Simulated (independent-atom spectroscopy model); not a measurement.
**BeTl₂F₄: microprobe k-ratios**

Material: BeTl₂F₄, density 7.166 g/cm³ (from a DFT-relaxed cell). k-ratios are calculated against notional pure-element standards by Monte Carlo with 8000 tracks; absorption is included, secondary fluorescence is not, and H to Be give no line. Absorption of lines under 1 keV comes from tables that are poor there, so their k-ratios are uncertain by tens of per cent; lines near an edge of the matrix are ill-defined too.

Input settings:

```yaml
task: "epma"
elements: ["Be", "Tl", "F"]
counts: [1, 2, 4]
density: 7.166   # g/cm^3
beam_energy: 10.0   # keV
take_off_angle: 40   # deg
```

Beam 10 keV at normal incidence, take-off angle 40°.

```csv
line,mass share (%),k-ratio,k / mass fraction,escaping fraction,mean depth (nm)
Tl Mα,82.8,0.745,0.90,0.89,130
F Kα,15.4,0.106,0.69,0.42,150
```

Run: 0.37 s of CPU time on 1 thread of Intel(R) Xeon(R) Processor @ 2.60GHz (shared host), peak memory 0.87 GiB. The time includes the standards where they had not yet been cached.
